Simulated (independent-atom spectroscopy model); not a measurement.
# X-ray fluorescence of PrAl₃Cu

Material: PrAl₃Cu, density 4.97 g/cm³ (from a DFT-relaxed cell). Calculated with the Sherman equation for a thick sample under monochromatic light: primary fluorescence only, ideal detector. Only a fixed set of main lines is modelled (Kα, Kβ; from Sc Lℓ, Lη, Lα, Lβ1-4,6,15, Lγ1-3; from Gd Mα and Mβ, which are rough), and Siegbahn partners within 80 eV are merged at their weighted mean. Lines under 1 keV or 0.3 % are left out.

Conditions: 22.163 keV photons, incidence 45°, take-off 45° from the surface.

```
energy (keV)  assignment  relative intensity  depth (μm)
       4.453       Pr Lℓ                0.70         4.1
       4.929       Pr Lη                0.37         5.3
       5.031    Pr Lα1,2                23.8         5.5
       5.489      Pr Lβ1                17.7         6.8
       5.497      Pr Lβ4                 4.2         6.9
       5.593      Pr Lβ3                 6.6         7.1
       5.851   Pr Lβ2,15                 5.6         7.9
       6.327      Pr Lγ1                 2.1         4.9
       6.610    Pr Lγ2,3                 1.5         4.2
       8.041    Cu Kα1,2               100.0         6.0
       8.905    Cu Kβ1,3                17.1         7.6
```

The depth is the 1/e sampling depth of each line in this geometry.

No peak is listed for Al: its lines are not excited, lie outside the range or fall under the cut.
